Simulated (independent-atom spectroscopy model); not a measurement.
**X-ray reflectivity of Ga₂O₃ / SrTiO₃**

Calculated: specular X-ray reflectivity by Parratt recursion with Névot-Croce roughness and Henke factors; no beam divergence or background; θ is the grazing angle of incidence, not 2θ. Photon energy 8047.8 eV; layers from the top.

```tsv
layer	density (g/cm³)	thickness (nm)	roughness of its top (nm)
Ga₂O₃	5.04	30	0.36
SrTiO₃	5.12	substrate	0.62
```

(θ (°), log₁₀ R): (0.080, 0.00), (0.110, -0.01), (0.140, -0.01), (0.170, -0.01), (0.200, -0.02), (0.230, -0.02), (0.260, -0.03), (0.290, -0.05), (0.320, -0.63), (0.350, -0.84), (0.380, -1.24), (0.410, -1.39), (0.440, -1.52), (0.470, -1.76), (0.500, -1.92), (0.530, -1.98), (0.560, -2.09), (0.590, -2.26), (0.620, -2.38), (0.650, -2.42), (0.680, -2.49), (0.710, -2.62), (0.740, -2.75), (0.770, -2.80), (0.800, -2.83), (0.830, -2.92), (0.860, -3.04), (0.890, -3.11), (0.920, -3.13), (0.950, -3.18), (0.980, -3.27), (1.010, -3.37), (1.040, -3.42), (1.070, -3.43), (1.100, -3.49), (1.130, -3.58), (1.160, -3.66), (1.190, -3.68), (1.220, -3.71), (1.250, -3.77)

The reflectivity stays below one half from 0.32° on. Away from its ends the grid shows no minima deeper than 0.02 in log₁₀ R, and log₁₀ R is -3.8 at 1.25°.
